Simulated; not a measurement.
HfScTaN3 (P3m1), relaxed with PBEsol (plane waves, PAW): a = b = 3.1421 Å, c = 7.6683 Å, α = β = 90.00°, γ = 120.00°.

```
Property        Result
--------------  ------
ΔH_f (eV/atom)   -1.74
```

**Question.** The same phase is relaxed and computed with PBE in the same code. What are the cell and these values now?

**Answer.** a = 3.1742 Å, b = 3.1742 Å, c = 7.7432 Å, α = 90.00°, β = 90.00°, γ = 120.00°.

* **ΔH_f (eV/atom)**: -1.54

Typed or built starts, not in the databases checked: HfScTaN3, P3m1 (Pearson symbol hP6). All cells were relaxed under the symmetry of their starts (and spin orders); stability against distortions was not tested throughout. Rows with no word on spin ran without spin polarisation. Scalar-relativistic: spin–orbit coupling is off unless named, which matters more the heavier the elements.

Potentials: the earlier of the program's two PAW sets. The files were generated under PBE; for other functionals the program regenerates the frozen cores, and for LDA and PBEsol the local potential too.

The program is a plane-wave DFT code.

Formation energies count from the lowest solids of the elements computed at the same level, not from gases.
